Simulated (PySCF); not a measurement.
A molecule has these computed properties:

| Property | Value |
|---|---|
| mean static polarisability (ωB97X/def2-TZVPD, PySCF; gas phase, geometry ωB97X-D3(BJ)/def2-TZVP) | 18.8 bohr³ |
| mean static polarisability (PBE/def2-TZVPD, PySCF; gas phase, geometry PBE0-D3(BJ)/def2-TZVP) | 20.0 bohr³ |
| highest occupied level (B3LYP/def2-TZVPD, PySCF; gas phase, geometry ωB97X-D3(BJ)/def2-TZVP) | -17.17 eV |
| highest occupied level (ωB97X/def2-TZVPD, PySCF; gas phase, geometry ωB97X-D3(BJ)/def2-TZVP) | -19.88 eV |
| mean static polarisability (B3LYP/def2-TZVPD, PySCF; gas phase, geometry ωB97X-D3(BJ)/def2-TZVP) | 19.1 bohr³ |
| orbital gap (ωB97X/def2-TZVPD, PySCF; gas phase, geometry PBE0-D3(BJ)/def2-TZVP) | 13.48 eV |
| mean static polarisability (ωB97X/def2-TZVPD, PySCF; gas phase, geometry PBE0-D3(BJ)/def2-TZVP) | 18.6 bohr³ |
| highest occupied level (PBE/def2-TZVPD, PySCF; gas phase, geometry PBE0-D3(BJ)/def2-TZVP) | -15.57 eV |
| orbital gap (B3LYP/def2-TZVPD, PySCF; gas phase, geometry ωB97X-D3(BJ)/def2-TZVP) | 7.72 eV |

Question: Identify it.
(A) F2Sc+ (SMILES [F][Sc+][F])
(B) F3Sc (SMILES [F][Sc]([F])[F])
(C) F2Sr (SMILES [F][Sr][F])
(D) F2Sc (SMILES [F][Sc][F], multiplicity 2)

Answer: A, F2Sc+ (SMILES [F][Sc+][F]). The others differ: F3Sc (SMILES [F][Sc]([F])[F]) has highest occupied level -9.24 eV (PBE/def2-TZVPD, PySCF; gas phase, geometry B3LYP-D3(BJ)/def2-SVP) and mean static polarisability 30.7 bohr³ (PBE/def2-TZVPD, PySCF; gas phase, geometry B3LYP-D3(BJ)/def2-SVP); F2Sr (SMILES [F][Sr][F]) has highest occupied level -6.64 eV (PBE/def2-TZVPD, PySCF; gas phase, geometry B3LYP-D3(BJ)/def2-TZVP) and mean static polarisability 29.9 bohr³ (PBE/def2-TZVPD, PySCF; gas phase, geometry B3LYP-D3(BJ)/def2-TZVP); F2Sc (SMILES [F][Sc][F], multiplicity 2) has mean static polarisability 90.7 bohr³ (PBE/def2-TZVPD, PySCF; gas phase, geometry PBE-D3(BJ)/def2-TZVP) and mean static polarisability 81.5 bohr³ (B3LYP/def2-TZVPD, PySCF; gas phase, geometry PBE0-D3(BJ)/def2-TZVP).
